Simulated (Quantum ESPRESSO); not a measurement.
Simulation results for SiPO$_{3}$F$_{3}$ (made-up cell, one site empty), AlSiAsO$_{6}$ (made-up cell)

Computed with Quantum ESPRESSO 7.5. Calculation on a made-up crystal cell, not a measurement, with one named mistake planted (healthy values lack it): periodic Kohn-Sham density functional theory in plane waves with PseudoDojo standard norm-conserving scalar-relativistic pseudopotentials, each functional with its own files (v0.5 for PBE, v0.4.1 for LDA and PBEsol), no spin polarisation, no spin-orbit coupling, atoms not relaxed, stress positive in tension, energies less a fixed whole-eV offset for each atom's element; levels are Kohn-Sham levels at fractions of this cell's reciprocal vectors, counted from the reference band (half the neutral cell's valence electrons, rounded up) at Gamma; error bars cover cutoff and k-mesh only, not smearing or the files; each bar is the largest change over components, and at least 0.002 eV, 0.002 eV per angstrom or 0.02 GPa; a charged cell sits in a uniform background, with energy and stress on this program's zero of potential; no dispersion term; energies are for the whole cell, and the offsets were chosen from early runs and are not element reference energies; a distance is the largest change of any value in units of its error bar (the energy's for the smearing term), a scale change is of lengths, and a coarse mesh keeps the half-step shift; machines and their load varied, so run times do not measure scaling.

Common to all runs: lattice type quartz; intended functional pbe; intended cutoff 1143 eV; intended fermi dirac smearing 0.025 eV; intended scf tolerance 1e-07 eV; intended electrons removed 0; healthy scf iterations 11; healthy smearing term minus ts 0 eV; faulty run processor AMD EPYC, Zen 5 class, virtual cores; intended k mesh 5 x 5 x 4, shifted by half a step; structure shown as intended, without the mistake.

(1) SiPO$_{3}$F$_{3}$ (made-up cell, one site empty)

Intended structure:
```
CELL_PARAMETERS angstrom
4.92930 0.00000 0.00000
-2.46460 4.26890 0.00000
0.00000 0.00000 5.41040
ATOMIC_POSITIONS crystal
P 0.46857 0.01834 0.65664
Si 0.01402 0.48479 0.32378
O 0.42056 0.25220 0.79018
O 0.72465 0.15018 0.45470
F 0.85779 0.58666 0.12916
F 0.24878 0.41257 0.21150
O 0.14341 0.73951 0.54460
F 0.60116 0.85811 0.89498
```

- empty site: 3
- healthy free energy less offsets: 18.873 eV
- healthy pressure: -0.25 GPa
- healthy stress xx: -3.05 GPa
- healthy stress yy: 1.39 GPa
- healthy stress zz: 2.4 GPa
- healthy stress yz: -3.98 GPa
- healthy stress xz: 5.25 GPa
- healthy stress xy: 2.78 GPa
- healthy reference band: 24
- fault kind: wrong functional
- fault functional: pbesol
- faulty run command: pw.x -nk 1 -in in
- faulty free energy less offsets: 30.85 eV
- faulty scf iterations: 11
- faulty smearing term minus ts: 0 eV
- faulty pressure: -2.843 GPa
- faulty stress xx: -0.3959 GPa
- faulty stress yy: 3.891 GPa
- faulty stress zz: 5.033 GPa
- faulty stress yz: -3.894 GPa
- faulty stress xz: 5.203 GPa
- faulty stress xy: 2.717 GPa
- faulty reference band: 24
- other mistakes compared: 7
- distance from healthy: 4614 error bars
- distance from nearest other mistake: 3213 error bars
- healthy error bar energy: 0.002597 eV
- healthy error bar stress: 0.02067 GPa
- healthy error bar force: 0.00223 eV/Å
- healthy error bar next band up: 0.002 eV
- faulty wall time of scf and band steps on a shared machine: 231.9 s

Atoms:
| atoms element | atom site | atom energy offset (eV) |
| --- | --- | --- |
| P | 1 | -189 |
| Si | 2 | -115 |
| O | 4 | -452 |
| O | 5 | -452 |
| F | 6 | -677 |
| F | 7 | -677 |
| O | 8 | -452 |
| F | 9 | -677 |

Healthy forces:
| site | x (eV/Å) | y (eV/Å) | z (eV/Å) |
| --- | --- | --- | --- |
| 1 | -0.155 | 0.071 | 3.848 |
| 2 | -2.348 | -1.364 | 2.247 |
| 4 | 0.141 | -0.821 | -0.974 |
| 5 | 0.869 | -0.096 | -0.839 |
| 6 | -0.631 | 0.53 | -0.809 |
| 7 | 2.476 | -0.731 | -0.742 |
| 8 | 1.735 | 1.192 | 0.783 |
| 9 | -2.086 | 1.219 | -3.514 |

Healthy levels:
| level k point | next band up (eV) |
| --- | --- |
| Gamma | 4.369 |
| (1/2,1/2,1/2) | 5.367 |
| (0.15,0,0) | 4.62 |
| (0,0.15,0) | 4.631 |
| (0,0,0.15) | 4.503 |

Faulty forces:
| site | x (eV/Å) | y (eV/Å) | z (eV/Å) |
| --- | --- | --- | --- |
| 1 | -0.1419 | 0.09661 | 3.856 |
| 2 | -2.311 | -1.346 | 2.149 |
| 4 | 0.3277 | -1.002 | -1.095 |
| 5 | 0.7559 | -0.02791 | -0.7175 |
| 6 | -0.4581 | 0.4175 | -0.6072 |
| 7 | 2.196 | -0.6437 | -0.6378 |
| 8 | 1.861 | 1.234 | 0.7232 |
| 9 | -2.23 | 1.271 | -3.671 |

Faulty levels:
| level k point | next band up (eV) |
| --- | --- |
| Gamma | 4.332 |
| (1/2,1/2,1/2) | 5.336 |
| (0.15,0,0) | 4.585 |
| (0,0.15,0) | 4.596 |
| (0,0,0.15) | 4.467 |

(2) SiPO$_{3}$F$_{3}$ (made-up cell, one site empty)

Structure as in entry 1.

- empty site: 3
- healthy free energy less offsets: 18.873 eV
- healthy pressure: -0.25 GPa
- healthy stress xx: -3.05 GPa
- healthy stress yy: 1.39 GPa
- healthy stress zz: 2.4 GPa
- healthy stress yz: -3.98 GPa
- healthy stress xz: 5.25 GPa
- healthy stress xy: 2.78 GPa
- healthy reference band: 24
- fault kind: cell scaled
- fault scale change: 1.57 percent
- faulty run command: pw.x -nk 1 -in in
- faulty free energy less offsets: 18.97 eV
- faulty scf iterations: 12
- faulty smearing term minus ts: 0 eV
- faulty pressure: -5.552 GPa
- faulty stress xx: 2.743 GPa
- faulty stress yy: 6.384 GPa
- faulty stress zz: 7.529 GPa
- faulty stress yz: -2.941 GPa
- faulty stress xz: 3.943 GPa
- faulty stress xy: 2.235 GPa
- faulty reference band: 24
- other mistakes compared: 7
- distance from healthy: 497 error bars
- distance from nearest other mistake: 424.3 error bars
- healthy error bar energy: 0.002597 eV
- healthy error bar stress: 0.02067 GPa
- healthy error bar force: 0.00223 eV/Å
- healthy error bar next band up: 0.002 eV
- faulty wall time of scf and band steps on a shared machine: 315.7 s

Atoms:
| atoms element | atom site | atom energy offset (eV) |
| --- | --- | --- |
| P | 1 | -189 |
| Si | 2 | -115 |
| O | 4 | -452 |
| O | 5 | -452 |
| F | 6 | -677 |
| F | 7 | -677 |
| O | 8 | -452 |
| F | 9 | -677 |

Healthy forces:
| site | x (eV/Å) | y (eV/Å) | z (eV/Å) |
| --- | --- | --- | --- |
| 1 | -0.155 | 0.071 | 3.848 |
| 2 | -2.348 | -1.364 | 2.247 |
| 4 | 0.141 | -0.821 | -0.974 |
| 5 | 0.869 | -0.096 | -0.839 |
| 6 | -0.631 | 0.53 | -0.809 |
| 7 | 2.476 | -0.731 | -0.742 |
| 8 | 1.735 | 1.192 | 0.783 |
| 9 | -2.086 | 1.219 | -3.514 |

Healthy levels:
| level k point | next band up (eV) |
| --- | --- |
| Gamma | 4.369 |
| (1/2,1/2,1/2) | 5.367 |
| (0.15,0,0) | 4.62 |
| (0,0.15,0) | 4.631 |
| (0,0,0.15) | 4.503 |

Faulty forces:
| site | x (eV/Å) | y (eV/Å) | z (eV/Å) |
| --- | --- | --- | --- |
| 1 | -0.446 | 0.6935 | 3.586 |
| 2 | -2.096 | -1.154 | 1.903 |
| 4 | 0.8466 | -1.651 | -1.519 |
| 5 | 0.5133 | 0.03872 | -0.4533 |
| 6 | 0.04449 | 0.1971 | -0.08552 |
| 7 | 1.367 | -0.4707 | -0.2858 |
| 8 | 1.947 | 1.091 | 0.4317 |
| 9 | -2.177 | 1.255 | -3.577 |

Faulty levels:
| level k point | next band up (eV) |
| --- | --- |
| Gamma | 3.948 |
| (1/2,1/2,1/2) | 4.816 |
| (0.15,0,0) | 4.186 |
| (0,0.15,0) | 4.197 |
| (0,0,0.15) | 4.071 |

(3) SiPO$_{3}$F$_{3}$ (made-up cell, one site empty)

Structure as in entry 1.

* empty site: 3
* healthy free energy less offsets: 18.873 eV
* healthy pressure: -0.25 GPa
* healthy stress xx: -3.05 GPa
* healthy stress yy: 1.39 GPa
* healthy stress zz: 2.4 GPa
* healthy stress yz: -3.98 GPa
* healthy stress xz: 5.25 GPa
* healthy stress xy: 2.78 GPa
* healthy reference band: 24
* fault kind: atoms exchanged
* fault first exchanged site: 6
* fault second exchanged site: 8
* faulty run command: pw.x -nk 1 -in in
* faulty free energy less offsets: 23.96 eV
* faulty scf iterations: 14
* faulty smearing term minus ts: 0 eV
* faulty pressure: 5.068 GPa
* faulty stress xx: -6.836 GPa
* faulty stress yy: -8.014 GPa
* faulty stress zz: -0.3546 GPa
* faulty stress yz: -9.001 GPa
* faulty stress xz: 2.496 GPa
* faulty stress xy: -1.111 GPa
* faulty reference band: 24
* other mistakes compared: 7
* distance from healthy: 3257 error bars
* distance from nearest other mistake: 3102 error bars
* healthy error bar energy: 0.002597 eV
* healthy error bar stress: 0.02067 GPa
* healthy error bar force: 0.00223 eV/Å
* healthy error bar next band up: 0.002 eV
* faulty wall time of scf and band steps on a shared machine: 389.2 s

Atoms:
| atoms element | atom site | atom energy offset (eV) |
| --- | --- | --- |
| P | 1 | -189 |
| Si | 2 | -115 |
| O | 4 | -452 |
| O | 5 | -452 |
| F | 6 | -677 |
| F | 7 | -677 |
| O | 8 | -452 |
| F | 9 | -677 |

Healthy forces:
| site | x (eV/Å) | y (eV/Å) | z (eV/Å) |
| --- | --- | --- | --- |
| 1 | -0.155 | 0.071 | 3.848 |
| 2 | -2.348 | -1.364 | 2.247 |
| 4 | 0.141 | -0.821 | -0.974 |
| 5 | 0.869 | -0.096 | -0.839 |
| 6 | -0.631 | 0.53 | -0.809 |
| 7 | 2.476 | -0.731 | -0.742 |
| 8 | 1.735 | 1.192 | 0.783 |
| 9 | -2.086 | 1.219 | -3.514 |

Healthy levels:
| level k point | next band up (eV) |
| --- | --- |
| Gamma | 4.369 |
| (1/2,1/2,1/2) | 5.367 |
| (0.15,0,0) | 4.62 |
| (0,0.15,0) | 4.631 |
| (0,0,0.15) | 4.503 |

Faulty forces:
| site | x (eV/Å) | y (eV/Å) | z (eV/Å) |
| --- | --- | --- | --- |
| 1 | 3.999 | 4.853 | 6.588 |
| 2 | -4.634 | -2.958 | -5.015 |
| 4 | -0.4233 | -1.443 | -1.626 |
| 5 | 0.0724 | -1.798 | 0.8093 |
| 6 | 0.01705 | 0.9864 | 0.5295 |
| 7 | 3.459 | -0.8065 | 0.574 |
| 8 | -0.1106 | 0.2548 | 2.079 |
| 9 | -2.379 | 0.9119 | -3.939 |

Faulty levels:
| level k point | next band up (eV) |
| --- | --- |
| Gamma | 1.415 |
| (1/2,1/2,1/2) | 2.07 |
| (0.15,0,0) | 1.643 |
| (0,0.15,0) | 1.68 |
| (0,0,0.15) | 1.548 |

(4) AlSiAsO$_{6}$ (made-up cell)

Intended structure:
```
CELL_PARAMETERS angstrom
4.98740 0.00000 0.00000
-2.49370 4.31920 0.00000
0.00000 0.00000 5.47420
ATOMIC_POSITIONS crystal
Si 0.48753 0.00773 0.66629
As 0.99181 0.46520 0.32871
Al 0.52923 0.52771 0.00186
O 0.40119 0.27144 0.79699
O 0.74076 0.16112 0.46062
O 0.84949 0.59180 0.11607
O 0.29863 0.43966 0.21497
O 0.16110 0.73303 0.54841
O 0.59186 0.86467 0.87898
```

* healthy free energy less offsets: 9.655 eV
* healthy pressure: 21.87 GPa
* healthy stress xx: -18.27 GPa
* healthy stress yy: -20.26 GPa
* healthy stress zz: -27.08 GPa
* healthy stress yz: 5.04 GPa
* healthy stress xz: 2.93 GPa
* healthy stress xy: -9.41 GPa
* healthy reference band: 29
* fault kind: low cutoff
* fault cutoff: 685 eV
* faulty run command: mpirun -np 4 pw.x -nk 4 -in in
* faulty free energy less offsets: 26.85 eV
* faulty scf iterations: 11
* faulty smearing term minus ts: 0 eV
* faulty pressure: -109.5 GPa
* faulty stress xx: 113 GPa
* faulty stress yy: 111.2 GPa
* faulty stress zz: 104.3 GPa
* faulty stress yz: 5.023 GPa
* faulty stress xz: 2.983 GPa
* faulty stress xy: -9.492 GPa
* faulty reference band: 29
* other mistakes compared: 7
* distance from healthy: 6572 error bars
* distance from nearest other mistake: 5958 error bars
* healthy error bar energy: 0.003752 eV
* healthy error bar stress: 0.02 GPa
* healthy error bar force: 0.002 eV/Å
* healthy error bar next band up: 0.002 eV
* faulty wall time of scf and band steps on a shared machine: 36.1 s

Atoms:
| atoms element | atom site | atom energy offset (eV) |
| --- | --- | --- |
| Si | 1 | -115 |
| As | 2 | -2887 |
| Al | 3 | -64 |
| O | 4 | -452 |
| O | 5 | -452 |
| O | 6 | -452 |
| O | 7 | -452 |
| O | 8 | -452 |
| O | 9 | -452 |

Healthy forces:
| site | x (eV/Å) | y (eV/Å) | z (eV/Å) |
| --- | --- | --- | --- |
| 1 | -3.784 | 0.728 | 4.78 |
| 2 | 4.048 | 4.28 | -2.912 |
| 3 | -0.153 | 3.371 | -4.384 |
| 4 | 2.251 | -5.943 | -5.959 |
| 5 | -0.018 | -3.331 | -0.057 |
| 6 | 4.928 | 1.125 | 1.988 |
| 7 | -6.432 | -2.567 | 6.959 |
| 8 | -0.632 | 0.63 | 0.431 |
| 9 | -0.208 | 1.707 | -0.846 |

Healthy levels:
| level k point | next band up (eV) |
| --- | --- |
| Gamma | 3.699 |
| (1/2,1/2,1/2) | 4.686 |
| (0.15,0,0) | 3.974 |
| (0,0.15,0) | 3.934 |
| (0,0,0.15) | 3.858 |

Faulty forces:
| site | x (eV/Å) | y (eV/Å) | z (eV/Å) |
| --- | --- | --- | --- |
| 1 | -3.779 | 0.7559 | 4.761 |
| 2 | 4.087 | 4.181 | -3.006 |
| 3 | -0.1773 | 3.367 | -4.392 |
| 4 | 2.275 | -6.001 | -6.003 |
| 5 | -0.1924 | -3.86 | 0.2119 |
| 6 | 4.592 | 1.358 | 1.54 |
| 7 | -5.987 | -2.598 | 6.826 |
| 8 | -0.6022 | 1.083 | 0.9079 |
| 9 | -0.216 | 1.712 | -0.8452 |

Faulty levels:
| level k point | next band up (eV) |
| --- | --- |
| Gamma | 3.575 |
| (1/2,1/2,1/2) | 4.555 |
| (0.15,0,0) | 3.855 |
| (0,0.15,0) | 3.813 |
| (0,0,0.15) | 3.737 |

(5) AlSiAsO$_{6}$ (made-up cell)

Structure as in entry 4.

* healthy free energy less offsets: 9.655 eV
* healthy pressure: 21.87 GPa
* healthy stress xx: -18.27 GPa
* healthy stress yy: -20.26 GPa
* healthy stress zz: -27.08 GPa
* healthy stress yz: 5.04 GPa
* healthy stress xz: 2.93 GPa
* healthy stress xy: -9.41 GPa
* healthy reference band: 29
* fault kind: wide smearing
* fault smearing: 0.63 eV
* faulty run command: mpirun -np 4 pw.x -nk 4 -in in
* faulty free energy less offsets: 9.572 eV
* faulty scf iterations: 11
* faulty smearing term minus ts: -0.409 eV
* faulty pressure: 22.93 GPa
* faulty stress xx: -19.31 GPa
* faulty stress yy: -21.28 GPa
* faulty stress zz: -28.2 GPa
* faulty stress yz: 5.163 GPa
* faulty stress xz: 2.917 GPa
* faulty stress xy: -9.36 GPa
* faulty reference band: 29
* other mistakes compared: 7
* distance from healthy: 145.8 error bars
* distance from nearest other mistake: 138.6 error bars
* healthy error bar energy: 0.003752 eV
* healthy error bar stress: 0.02 GPa
* healthy error bar force: 0.002 eV/Å
* healthy error bar next band up: 0.002 eV
* faulty wall time of scf and band steps on a shared machine: 82.6 s

Atoms:
| atoms element | atom site | atom energy offset (eV) |
| --- | --- | --- |
| Si | 1 | -115 |
| As | 2 | -2887 |
| Al | 3 | -64 |
| O | 4 | -452 |
| O | 5 | -452 |
| O | 6 | -452 |
| O | 7 | -452 |
| O | 8 | -452 |
| O | 9 | -452 |

Healthy forces:
| site | x (eV/Å) | y (eV/Å) | z (eV/Å) |
| --- | --- | --- | --- |
| 1 | -3.784 | 0.728 | 4.78 |
| 2 | 4.048 | 4.28 | -2.912 |
| 3 | -0.153 | 3.371 | -4.384 |
| 4 | 2.251 | -5.943 | -5.959 |
| 5 | -0.018 | -3.331 | -0.057 |
| 6 | 4.928 | 1.125 | 1.988 |
| 7 | -6.432 | -2.567 | 6.959 |
| 8 | -0.632 | 0.63 | 0.431 |
| 9 | -0.208 | 1.707 | -0.846 |

Healthy levels:
| level k point | next band up (eV) |
| --- | --- |
| Gamma | 3.699 |
| (1/2,1/2,1/2) | 4.686 |
| (0.15,0,0) | 3.974 |
| (0,0.15,0) | 3.934 |
| (0,0,0.15) | 3.858 |

Faulty forces:
| site | x (eV/Å) | y (eV/Å) | z (eV/Å) |
| --- | --- | --- | --- |
| 1 | -3.752 | 0.6602 | 4.514 |
| 2 | 4 | 4.237 | -2.963 |
| 3 | -0.1035 | 3.401 | -4.181 |
| 4 | 2.205 | -5.919 | -5.928 |
| 5 | -0.1539 | -3.581 | 0.1721 |
| 6 | 4.728 | 1.231 | 1.75 |
| 7 | -6.14 | -2.547 | 6.824 |
| 8 | -0.5755 | 0.8105 | 0.6287 |
| 9 | -0.2064 | 1.707 | -0.8155 |

Faulty levels:
| level k point | next band up (eV) |
| --- | --- |
| Gamma | 3.851 |
| (1/2,1/2,1/2) | 4.859 |
| (0.15,0,0) | 4.129 |
| (0,0.15,0) | 4.09 |
| (0,0,0.15) | 4.011 |
